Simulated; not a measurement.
An input for NaPS₃

```yaml
crystal:
  lattice:
    - [6.739701, 0.0, 0.0]
    - [0.0, 7.890501, 0.0]
    - [-0.034963, 0.0, 9.132557]
  atoms:
    - { symbol: Na, position: [0.286878, 0.51359, 0.70932] }
    - { symbol: Na, position: [0.713122, 0.01359, 0.29068] }
    - { symbol: Na, position: [0.713122, 0.48641, 0.29068] }
    - { symbol: Na, position: [0.286878, 0.98641, 0.70932] }
    - { symbol: P, position: [0.787407, 0.75, 0.612313] }
    - { symbol: P, position: [0.212593, 0.25, 0.387687] }
    - { symbol: P, position: [0.677029, 0.75, 0.923438] }
    - { symbol: P, position: [0.322971, 0.25, 0.076562] }
    - { symbol: S, position: [0.234565, 0.051547, 0.228264] }
    - { symbol: S, position: [0.765435, 0.551547, 0.771736] }
    - { symbol: S, position: [0.765435, 0.948453, 0.771736] }
    - { symbol: S, position: [0.234565, 0.448453, 0.228264] }
    - { symbol: S, position: [0.382721, 0.75, 0.951085] }
    - { symbol: S, position: [0.617279, 0.25, 0.048915] }
    - { symbol: S, position: [0.549812, 0.75, 0.479719] }
    - { symbol: S, position: [0.450188, 0.25, 0.520281] }
    - { symbol: S, position: [0.85498, 0.75, 0.096401] }
    - { symbol: S, position: [0.14502, 0.25, 0.903599] }
    - { symbol: S, position: [0.051212, 0.75, 0.513649] }
    - { symbol: S, position: [0.948788, 0.25, 0.486351] }
kpoints:
  mp_grid: { grid: [4, 4, 3] }
  KSPACING: 0.3
scf:
  occupations: { method: fermi_dirac, width: 0.02 }
  max_iter: 60
hamiltonian:
  xc: pbe
  pseudopotentials: { kind: paw }
output:
  forces: true
  stress: true
  populations: true
  efg:
    quadrupole_moments_barn: { Na: 0.104, S: -0.0694 }
    contact_densities: true
```

```sh
dft run input.yaml --threads 1 --pin off --max-ram 2560MiB --backend cpu --events-out ev --progress --plain --runs-dir out
```

**Question.** Does this calculation finish, and if not, why?

**Answer.** The program refused the input. The input holds a keyword of another program. The program says:

```
Error: YAML parse error: error: line 29 column 3: unknown field `KSPACING`, expected one of mp_grid, list, band_path, initial_grid, further_shifts
  --> <input>:29:3
   |
27 | kpoints:
28 |   mp_grid: { grid: [4, 4, 3] }
29 |   KSPACING: 0.3
   |   ^ unknown field `KSPACING`, expected one of mp_grid, list, band_path, initial_grid, further_shifts
30 | scf:
31 |   occupations: { method: fermi_dirac, width: 0.02 }
   |
```

Against a sound input the change was `kpoints.KSPACING`: not typed → 0.3; `scf.max_iter`: not typed → 60.

With the sound settings the run converges and gives V_zz (10²¹ V/m²) Na 0.57 (η 0.17), P5 -3.64 (η 0.58), P7 -4.95 (η 0.45), S9 -20.9 (η 0.56), S13 19.71 (η 0.07), S15 19.02 (η 0.08), among others; a site carries the number of its first atom in the input.
